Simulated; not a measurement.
MoP in space group P-6m2 (No. 187; Mo on 1a, P on 1d) at seven volumes, LDA in a plane-wave PAW code, shape and atoms relaxed at each. One row is withheld.

| V (Å³/atom) | P (GPa) |
|---|---|
| 12.670 | 27.90 |
| 13.087 | 17.09 |
| 13.505 | 7.87 |
| 13.923 | 0.00 |
| 14.340 | -6.71 |
| 14.758 | ? |
| 15.176 | -17.27 |

**Question.** Fit the shown pressures and predict the withheld one.

**Answer.** P = (3/2)B₀(x^(7/2) − x^(5/2))[1 + (3/4)(B′ − 4)(x − 1)] with x = (V₀/V)^(2/3). Least squares on the six rows gives V₀ = 13.923 Å³/atom, B₀ = 241 GPa, B′ = 4.31. At V = 14.758, x = 0.9619 and P = -12.38 GPa. The run itself gave -12.42 GPa.

The LDA relaxation kept the symmetry of its start; of distortions, only those at the zone centre were tested. No spin polarisation was allowed.

Potentials: the earlier of the program's two PAW sets. The files were generated under PBE; for other functionals the program regenerates the frozen cores, and for LDA and PBEsol the local potential too.
